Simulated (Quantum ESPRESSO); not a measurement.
**Quadrupole interaction in SnPbF$_{4}$**

```yaml
crystal:
  lattice:
    - [4.36847, 0.00000, 0.00000]
    - [0.00000, 4.36847, 0.00000]
    - [0.00000, 0.00000, 11.08537]
  atoms:
    - { symbol: Sn, position: [0.00000, 0.50000, 0.14284] }
    - { symbol: Sn, position: [0.50000, 0.00000, 0.85716] }
    - { symbol: Pb, position: [0.00000, 0.50000, 0.61892] }
    - { symbol: Pb, position: [0.50000, 0.00000, 0.38108] }
    - { symbol: F, position: [0.00000, 0.50000, 0.33424] }
    - { symbol: F, position: [0.50000, 0.00000, 0.66576] }
    - { symbol: F, position: [0.50000, 0.50000, 0.50000] }
    - { symbol: F, position: [0.00000, 0.00000, 0.50000] }
    - { symbol: F, position: [0.00000, 0.00000, 0.20140] }
    - { symbol: F, position: [0.50000, 0.50000, 0.20140] }
    - { symbol: F, position: [0.50000, 0.50000, 0.79860] }
    - { symbol: F, position: [0.00000, 0.00000, 0.79860] }
```
The cell comes from the Materials Project (a computed structure). It is SnPbF4 in P4/nmm; whether this form has been observed was not checked. Stability against distortions was not tested. Forces on the atoms reach 0.16 eV/Å at this level.

Computed: field gradients by a PBE PAW density (pw.x of a modified build of Quantum ESPRESSO, JTH datasets) with the all-electron reconstruction of Petrilli and co-workers, 22.5 Ha, k-mesh 5×5×2 through Γ.

```csv
site,site symmetry,Vzz (10²¹ V/m²),η_Q,∣C_Q∣ (MHz)
"Sn (atoms 1, 2)",4mm,-19.26,0.00,–
"Pb (atoms 3, 4)",4mm,1.31,0.00,–
"F1 (atoms 5, 6)",4mm,8.25,0.00,–
"F2 (atoms 7, 8)",-4m2,-1.90,0.00,–
"F3 (atoms 9, 10, 11, 12)",2mm,6.23,0.18,–
```

Convention: |Vzz| is the largest principal value, η_Q = (Vxx − Vyy)/Vzz, |C_Q| = |eQVzz/h|. Cores are frozen. Against all-electron runs on small test molecules, this scheme's |Vzz| missed by −6 to +4 % (−29 % in KF) on F. Sn, Pb had no test against all-electron runs. Spin–orbit coupling is left out, a limit on Sn, Pb. The structure is static (0 K, no zero-point motion).
